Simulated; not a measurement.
Is this ErSi2 stable against decomposition?

These are results of DFT PBE, scalar-relativistic, plane waves, PAW, and for the lanthanide a 4f-in-core norm-conserving potential, in the program, not measurements. Settings: cutoff 770 eV, Γ-centred meshes spaced at most about 0.3 Å⁻¹, and about 0.25 Å⁻¹ or finer for metals (2π included), Gaussian smearing. No spin polarisation.

The zero of energy is the elements' standard structures at the same level; no fitted shifts are applied.

All energies are static (0 K, no zero-point motion).

The competitors are the elements and 3 reference phases of this chemical system (from databases or known types: Er5Si3, Er5Si4, ErSi), relaxed at the same level; other known phases may be missing.

The candidate was reached from: HoNi2 type (Fd-3m).

```cif
data_structure
_symmetry_space_group_name_H-M 'Fd-3m:1'
_symmetry_Int_Tables_number 227
_cell_length_a 7.4835
_cell_length_b 7.4835
_cell_length_c 7.4835
_cell_angle_alpha 90.000
_cell_angle_beta 90.000
_cell_angle_gamma 90.000
_cell_volume 419.10
loop_
_atom_site_label
_atom_site_type_symbol
_atom_site_symmetry_multiplicity
_atom_site_Wyckoff_symbol
_atom_site_fract_x
_atom_site_fract_y
_atom_site_fract_z
_atom_site_occupancy
Er1 Er 8 a 0.50000 0.00000 0.50000 1
Si1 Si 16 d 0.12500 0.62500 0.12500 1
```

Question: Is it stable, and against what?

Answer: Not stable. Its formation energy is -0.294 eV/atom. The lowest competing mixture at this composition is this:

```
phase    space group   source  share of atoms  ΔE_f (eV/atom)
   Si              -  element          0.3333         -0.0007
 ErSi  Cmcm (No. 63)      COD          0.6667          -0.819
```

The lowest database cell of Si (-0.0007) lies slightly below the reference, hence the non-zero entry.

The mixture lies at -0.546 eV/atom, and the candidate lies 0.25 eV/atom above it. The candidate matches no cell in the subsets of the Crystallography Open Database and the Materials Project at hand. A phase this far over the hull is unlikely to be made. It has the cubic Laves (C15) type.

The lanthanide is trivalent by construction, without f bands, f moments or other valences. The reference runs of the other elements, and any phases without the lanthanide, used 420 eV, which shifts energies against them by under 10 meV/atom. The lanthanide's reference is the lowest of its hcp, dhcp and fcc cells.
